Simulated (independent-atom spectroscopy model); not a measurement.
Calculated thin-foil intensities (RBEB ionisation, xraylib yields and rates) for an ideal detector. Only a fixed set of main lines is modelled (Kα, Kβ; from Sc Lℓ, Lη, Lα, Lβ1-4,6,15, Lγ1-3; from Gd Mα and Mβ, which are rough), and Siegbahn partners within 80 eV are merged at their weighted mean. Lines under 0.5 % are left out. Conditions: 200 keV beam, spectrum up to 20 keV.

**Question.** Every element of the compound shows at least one peak. Which elements are present, and in what ratio?

```
energy (keV)  relative intensity
       1.405                77.5
       1.449                26.5
       1.979                17.5
       2.052                 6.8
       3.485                 3.8
       3.780                 1.3
       3.936               100.0
       4.221                45.0
       4.292                18.5
       4.371                0.81
       4.508                14.0
       4.803                 6.4
       5.065                 4.0
       6.151                 2.7
       6.944                63.4
       7.058                0.75
       7.745                 5.3
       7.811                27.8
       7.909                0.64
       7.939                 7.2
       8.041                0.53
       8.189                10.8
       9.088                 4.9
       9.167                10.9
       9.412                 3.1
      10.510                0.70
      10.708                 4.1
      10.868                0.83
      10.919                 2.0
      12.513                0.79
```

In this model the signal per atom, relative to the largest, is 0.740 for the peak at 1.405, 1.00 for the peak at 1.979, 0.573 for the peak at 3.936.

**Answer.** Er₆IrI₁₀. Assignments: 1.405 Er Mα1,2, 1.449 Er Mβ, 1.979 Ir Mα1,2, 2.052 Ir Mβ, 3.485 I Lℓ, 3.780 I Lη, 3.936 I Lα1,2, 4.221 I Lβ1, 4.292 I Lβ3,4, 4.371 I Lβ6, 4.508 I Lβ2,15, 4.803 I Lγ1, 5.065 I Lγ2,3, 6.151 Er Lℓ, 6.944 Er Lα1,2, 7.058 Er Lη, 7.745 Er Lβ4, 7.811 Er Lβ1, 7.909 Er Lβ6, 7.939 Er Lβ3, 8.041 Ir Lℓ, 8.189 Er Lβ2,15, 9.088 Er Lγ1, 9.167 Ir Lα1,2, 9.412 Er Lγ2,3, 10.510 Ir Lβ4, 10.708 Ir Lβ1, 10.868 Ir Lβ3, 10.919 Ir Lβ2,15, 12.513 Ir Lγ1. Intensity over signal per atom gives Er 77.5/0.740 ≈ 100, Ir 17.5/1.00 ≈ 17, I 100.0/0.573 ≈ 170, in the ratio 6 : 1 : 10.
